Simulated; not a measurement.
Generalised stacking fault of hypothetical YSi (rock salt) on the {100} plane. The cell below holds the perfect crystal with the plane normal along z; tilting its third vector by the shift puts one fault into each cell, between planes 2.92 Å apart, at fixed cell height.

```xyz
6
Lattice="4.1256 0.0000 0.0000 0.0000 4.1256 0.0000 2.0628 2.0628 8.7516" Properties=species:S:1:pos:R:3 pbc="T T T"
Si     1.7190     1.7190     7.2930
Si     1.7190     1.7190     1.4586
Si     3.7818     3.7818     4.3758
Y      3.7818     3.7818     7.2930
Y      3.7818     3.7818     1.4586
Y      1.7190     1.7190     4.3758
```

In-plane vectors a = (4.126, 0.000) Å, b = (0.000, 4.126) Å, area 17.02 Å². The shift is s times the vector a (length 4.126 Å), so s = 1 restores the start. Atoms relax along the normal only. γ = [E(shift) − E(0)] / area.

Calculation: r2SCAN (plane waves to 500 eV, PAW, scalar-relativistic). k mesh 10×10×10 (Γ-centred), Fermi-Dirac smearing 0.05 eV. Energies are extrapolated to zero smearing. Stress and pressure are positive under compression. With partly filled bands, the k mesh leaves noise in γ, roughly 0.02 J/m² as judged from a few cases. Faults lie only 8.8 Å apart, and holding the cell height raises γ above its relaxed value. YSi is run without spin polarisation. YSi was placed on the rocksalt prototype; in this space group it isn't among the measured cells at hand, so it is a hypothetical phase, unless it forms under other conditions. YSi was relaxed with its symmetry unable to fall. γ is measured from zero shift.

| shift (Å) | γ (J/m²) | σ normal to the fault (GPa) |
|---|---|---|
| 0.000 | 0.00 | 0.0 |
| 0.344 | 0.02 | -0.3 |
| 0.688 | 0.02 | -0.9 |
| 1.031 | -0.15 | -0.9 |
| 1.375 | -0.65 | -0.8 |
| 1.719 | -1.19 | -2.6 |
| 2.063 | -1.41 | -3.7 |
| 2.407 | -1.19 | -2.6 |
| 2.750 | -0.65 | -0.8 |
| 3.094 | -0.15 | -0.9 |
| 3.438 | 0.02 | -0.9 |
| 3.782 | 0.02 | -0.3 |

What the scan shows:

```
Quantity                                                                                       Result
------------------------------------------------  ---------------------------------------------------
Highest computed γ on the line                                                              0.02 J/m²
Position of the highest point                     s = 0.083 and s = 0.167 and s = 0.833 and s = 0.917
Local minima between the ends                                                               s = 0.500
γ at the local minimum along the line, s = 0.500                                           -1.41 J/m²
```

(The slope of γ gives the shear force per area between the displaced halves; near zero shift its curvature is an elastic stiffness.)
